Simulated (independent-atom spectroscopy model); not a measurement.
# X-ray reflectivity of GaAs / SiO₂ / Si

Model calculation of the specular X-ray reflectivity by Parratt recursion with Névot-Croce roughness and Henke factors; no beam divergence or background; θ is the grazing angle of incidence, not 2θ. Photon energy 17479.3 eV; layers from the top.

| layer | density (g/cm³) | thickness (nm) | roughness of its top (nm) |
| --- | --- | --- | --- |
| GaAs | 4.81 | 20.5 | 0.97 |
| SiO₂ | 1.87 | 25.5 | 0.8 |
| Si | 2.33 | substrate | 0.91 |

(θ (°), log₁₀ R): (0.060, -0.03), (0.070, -0.03), (0.080, -0.04), (0.090, -0.05), (0.100, -0.09), (0.110, -0.07), (0.120, -0.11), (0.130, -0.17), (0.140, -0.27), (0.150, -0.51), (0.160, -1.11), (0.170, -1.76), (0.180, -1.52), (0.190, -1.39), (0.200, -1.35), (0.210, -1.45), (0.220, -1.75), (0.230, -2.33), (0.240, -2.84), (0.250, -2.60), (0.260, -2.41), (0.270, -2.26), (0.280, -2.17), (0.290, -2.24), (0.300, -2.48), (0.310, -2.91), (0.320, -3.43), (0.330, -3.63), (0.340, -3.46), (0.350, -3.14), (0.360, -2.92), (0.370, -2.87), (0.380, -2.99), (0.390, -3.24), (0.400, -3.58), (0.410, -3.97), (0.420, -4.54), (0.430, -4.42), (0.440, -3.84), (0.450, -3.59)

The reflectivity stays below one half from 0.15° on. Away from its ends the grid shows 4 minima deeper than 0.02 in log₁₀ R, and log₁₀ R is -3.6 at 0.45°.
